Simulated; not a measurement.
Input for the program (plane-wave DFT, PAW):

```yaml
crystal:
  lattice:
    - [3.9, 0.0, 0.0]
    - [0.0, 3.9, 0.0]
    - [0.0, 0.0, 3.9]
  atoms:
    - { symbol: Sr, position: [0.5, 0.5, 0.5] }
    - { symbol: Mg, position: [0.0, 0.0, 0.0] }
basis:
  ecutwfc: 420
kpoints:
  mp_grid: { grid: [12, 12, 12] }
hamiltonian:
  xc: pbesol
scf:
  occupations: { method: gaussian, width: 0.1 }
output:
  forces: true
  stress: true
  eigenvalues: true
relax:
  adjacent_minimum: "off"
  f_tol: 0.005
  max_steps: 80
  cell: { stress_tol: 0.05 }
```

Command:
```bash
dft run input.yaml --threads 1 --pin off --max-ram 2560MiB --backend cpu --events-out ev --progress --plain --runs-dir out
```

The calculation used DFT PBEsol, scalar-relativistic, plane waves, PAW.

From the run's log, abridged (final results; tables in files aren't shown):

```
SCF 5 converged in 6 iterations: F = -5404.393059 eV  dr2 = 7.98e-13
SCF converged after 6 iterations
Free energy (F): -5404.393059 eV
Harris-Foulkes:  -5404.393059 eV  (|F-HF|=0.00e0)
Internal energy: -5404.382232 eV  (E = F + TS)
E sigma→0 (E₀):  -5404.387645 eV
Entropy (-TS):   -0.010826 eV (-5.413 meV/atom)
Fermi energy:    5.650308 eV
--- Per-component energies (eV) ---
  E_band       = -479.217126
  E_kinetic    = 317.815365
  E_local      = -2426.275499  (includes V_loc(G=0)·N_el)
  E_nonlocal   = 300.493125
  E_hartree    = 796.813961
  E_xc         = -198.103664
  E_vxc        = -195.762795  (∫ρ·V_xc dr)
  E_paw        = -2926.078473  (= ΣΔE_a)
  E_vpaw       = -69.115211  (= ΣTr[D̂ρ^β])
  E_aug_tail   = -0.000006  (compensation charges beyond the density's cutoff)
  E_ewald      = -1269.240251
  E_core_change = 0.193210  (= ΣΔE_core)
  E_smearing   = -0.010826  (= −TS)
--- Forces (eV/Å), atoms counted from 1 ---
  atom   1  Sr     0.00000000     0.00000000     0.00000000
  atom   2  Mg     0.00000000     0.00000000     0.00000000
--- Stress (GPa, compression-positive) ---
        0.004351       0.000000       0.000000
        0.000000       0.004351       0.000000
        0.000000       0.000000       0.004351
  P = ⅓ Tr σ = 0.0044 GPa (0.044 kbar)
--- Band table (eV; the first three rows and the last of 84) ---
  k-point 0: bands = ["-69.9875", "-36.9302", "-36.9302", "-36.9302", "-30.1283", "-12.1024", "-12.1024", "-12.1024", "0.7848", "6.4772", "6.4772", "9.4421", "9.4421", "9.4421"]
  k-point 1: bands = ["-69.9875", "-36.9302", "-36.9302", "-36.9302", "-30.1278", "-12.1139", "-12.1014", "-12.1014", "0.8592", "6.3900", "6.5202", "9.2038", "9.2038", "9.3041"]
  k-point 2: bands = ["-69.9875", "-36.9303", "-36.9302", "-36.9302", "-30.1263", "-12.1452", "-12.0986", "-12.0986", "1.0785", "6.0620", "6.6451", "8.8018", "8.8018", "9.2042"]
  k-point 83: bands = ["-69.9875", "-36.9307", "-36.9307", "-36.9307", "-30.1048", "-12.2244", "-12.2244", "-12.2244", "5.0892", "5.0892", "5.0892", "6.3325", "8.8371", "8.8371"]
--- Relaxed structure (4 steps of the walk, 4 accepted, 1 SCFs on fresh bases) ---
  F+E_penalty+E_count = -5404.39305869 eV   max|allowed force component| = 6.083e-30 eV/Å   (the final SCF, on the basis selected at the relaxed cell)
  cell:  # Å, volume = 70.3807 Å³
    - [4.12874327, 0.0, 0.0]
    - [0.0, 4.12874327, 0.0]
    - [0.0, 0.0, 4.12874327]
  atoms:
    - { symbol: Sr, position: [0.5, 0.5, 0.5] }
    - { symbol: Mg, position: [0.0, 0.0, 0.0] }
```

The relaxation met its thresholds.

Time: 23 s on 1 thread of Arm Neoverse V1, with other jobs on the host, peak memory 0.37 GiB.